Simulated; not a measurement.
# Calculated Rb-87 nuclear quadrupole resonance for Rb₂MoSO₃

Cell: a COD entry, relaxed with PBE at fixed cell and then changed (all 2 O of one site replaced by S, ions relaxed).

Space group C2/m (No. 12); a = 12.8210, b = 6.2530, c = 7.8420 Å, β = 115.64°.

```
site  Wyckoff  site symmetry       x       y       z
 Rb1       4i              m  0.5201  0.0000  0.2560
 Rb3       4i              m  0.8127  0.0000  0.2021
  Mo       4i              m  0.1731  0.0000  0.2050
  O7       4i              m  0.3249  0.0000  0.3375
   S       4i              m  0.0815  0.0000  0.3855
 O11       8j              1  0.6319  0.7309  0.0613
```

One atom of each set is listed; the run and its k-mesh use a cell of 14 atoms with edges of 7.13, 7.13, 7.84 Å.

Method: Kohn–Sham DFT, PBE, plane waves and PAW, scalar-relativistic, 420 eV cutoff, Γ-centred 4×4×3 k-points, Fermi–Dirac smearing 0.02 eV.

Rb-87: I = 3/2, Q = 133.5 mb (year-2017 value). Static lattice, zero field.

Task: Predict the zero-field Rb-87 lines of each site.

Result: For I = 3/2 there is one line, ν = (|C_Q|/2)(1 + η²/3)^½.

```
site  atoms  V_zz (10²¹ V/m²)  C_Q (MHz)     η  line frequencies (MHz)
 Rb1      2              2.15       6.95  0.06                    3.48
 Rb3      2             -3.38      -10.9  0.34                    5.55
```

Task: And for ⁸⁵Rb (I = 5/2, Q = 276.0 mb) on Rb3?

Result: C_Q scales with Q to -22.5 MHz, with lines at 3.78, 6.62 MHz.

The substituted crystal keeps its parent's cell, where the PBE pressure is 7 GPa, so with PBE the cell would grow if it were relaxed. Without spin–orbit coupling (the program notes it for Rb) the gradients can shift by some per cent, and by up to a factor of two, as the program warns.

Cost: the run behind this (14 atoms in its input) needed 2.8 min of wall time on one thread of Arm Neoverse V1. The command was `dft run input.yaml --threads 1 --pin off --max-ram 3072MiB --backend cpu --events-out ev --progress --plain --runs-dir out`. The host was shared with other jobs. The program was a development build.
